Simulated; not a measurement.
Input:

ZnCdS2:
```cif
data_CdS2Zn
_chemical_formula_sum 'Zn1 Cd1 S2'
_space_group_name_H-M_alt 'P-4m2'
_space_group_IT_number 115
_space_group_name_Hall 'P -4 -2'
_cell_length_a 3.92781
_cell_length_b 3.92781
_cell_length_c 5.65345
_cell_angle_alpha 90.000
_cell_angle_beta 90.000
_cell_angle_gamma 90.000
loop_
_atom_site_label
_atom_site_type_symbol
_atom_site_symmetry_multiplicity
_atom_site_Wyckoff_symbol
_atom_site_fract_x
_atom_site_fract_y
_atom_site_fract_z
_atom_site_occupancy
Zn1 Zn 1 d 0.00000 0.00000 0.50000 1
Cd1 Cd 1 b 0.50000 0.50000 0.00000 1
S1 S 2 g 0.50000 0.00000 0.27536 1
```

This is the PBEsol-relaxed structure.

Task: All from the unnamed program at the PBEsol level (PAW), unless another level is named. Predict the electronic dielectric constant ε∞ (DFPT).

Result: 6.26 (xx = yy), 6.33 (zz).

Task: And the largest static χ(2) component?

Result: 29 pm/V.

Task: What about the static dielectric constant ε0 (ions relaxed, cell fixed)?

Result: 9.65 (xx = yy), 9.40 (zz).

The workflow started from a Materials Project entry (that database holds measured and hypothetical structures alike); the Crystallography Open Database copy checked does not list it. Whether it is the stable phase at ambient conditions was not checked. Symmetry was held in the PBEsol relaxation; of distortions, only those at the zone centre were tested. Spin–orbit coupling is left out wherever it is not named.

Potentials: the later of the program's two PAW sets.
